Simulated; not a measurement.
**Reading a calculation: AcAs (antiNiAs structure)**

The computed numbers are results of PBE, scalar-relativistic (no spin polarisation) in a plane-wave PAW code at 600 eV, 10×10×6 k-mesh, Gaussian smearing of 0.05 eV. The datasets are the program's generated set soft_2.

The structure was built from a prototype; whether the compound forms in it isn't claimed.

The relaxed structure (symmetry read at 0.01 Å). It takes space group P6_3/mmc (No. 194, hexagonal). The conventional cell has a = 4.429 Å, b = 4.429 Å, c = 7.747 Å, α = 90.00°, β = 90.00°, γ = 120.00°. Ac (site symmetry -6m2) has 6 As at 3.21 Å as nearest neighbours. As (site symmetry -3m) is surrounded by 6 Ac at 3.21 Å. (Shells end 15 % past the nearest neighbour.)

Results at this level of theory:

| Property | Result |
| --- | --- |
| Volume | 32.90 Å³/atom |
| Band gap | zero (semimetal) |
| Density of states at the Fermi level | about 0.06 states/(eV·atom) (so small a value isn't resolved on this mesh) |
| Bader charges | Ac 1.68; As -1.68 e |
| f electrons (orthogonalised atomic orbitals) | Ac 0.42 |
| Formation energy from the elements (0 K, uncorrected) | -1.39 eV/atom |
| Bulk modulus (Birch–Murnaghan) | 58 GPa |
| Pressure derivative B0′ | 4.1 |

Formal charges Ac³⁺, As³⁻ balance and leave closed shells on every ion, yet the run finds no gap: the anions' valence bands overlap the cations' empty bands by 0.3 eV on the mesh. Semilocal functionals make gaps too small, by up to about 1 eV in such compounds, so the real crystal may have a narrow gap or be a semimetal.

Bader charges against formal ones: Ac +1.68 (+3), As −1.68 (−3). The cations give up 56 % of the formal charge; Bader charges stay under formal ones because the anions' density reaches into the cations' basins, the more so the higher the formal charge and the softer the anion.

Problem. How stiff is it, in energy terms?

Solution. B0·V0 = 57.7 GPa × 32.92 Å³ = 11.86 eV/atom sets the scale: near the minimum ΔE ≈ ½ B0 V0 x², with x = V/V0 − 1, and a pressure of 0.6 GPa squeezes the volume by about 1 %. At the ends of the curve: x = −5.6 % predicts 18.4 meV/atom and the run gives 20.3; x = +9.9 % predicts 58.4 meV/atom and the run gives 49.6. The curve is steeper than the parabola on the compressed side and flatter on the expanded side: the bulk modulus rises with pressure.

Scalar-relativistic only: spin–orbit splittings of the heavy atoms' levels are missing.

Wall times with 4 atoms in the input, where recorded: PBE fixed-volume relaxation (7 runs), 75 s to 2.4 min each; PBE single point, 2.3 min. They ran on 2 threads (processor not recorded). The times give a sense of scale, and aren't a controlled comparison. The program was a development build.
